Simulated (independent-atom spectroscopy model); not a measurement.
# Microprobe k-ratios of Sr₃MgMn₂O₇

Material: Sr₃MgMn₂O₇, density 4.746 g/cm³ (from a DFT-relaxed cell). Simulated microprobe data: single-scattering Monte Carlo (8000 tracks, Dirac elastic cross sections, Joy-Luo stopping), k-ratios against notional pure-element standards, absorption on the way out, no fluorescence or Coster-Kronig feeding. H to Be give no line. Absorption of lines under 1 keV comes from tables that are poor there, so their k-ratios are uncertain by tens of per cent; lines near an edge of the matrix are ill-defined too.

Beam 15 keV at normal incidence, take-off angle 40°.

| line | mass share (%) | k-ratio | k / mass fraction | escaping fraction | mean depth (nm) |
| --- | --- | --- | --- | --- | --- |
| Sr Lα | 51.6 | 0.433 | 0.84 | 0.74 | 370 |
| Mg Kα | 4.8 | 0.0329 | 0.69 | 0.53 | 380 |
| Mn Kα | 21.6 | 0.206 | 0.95 | 0.97 | 290 |
| O Kα | 22.0 | 0.0825 | 0.37 | 0.21 | 400 |

Run: 0.73 s of CPU time on 1 thread of Intel(R) Xeon(R) Processor @ 2.60GHz (shared host), peak memory 0.87 GiB. The time includes the standards where they had not yet been cached.
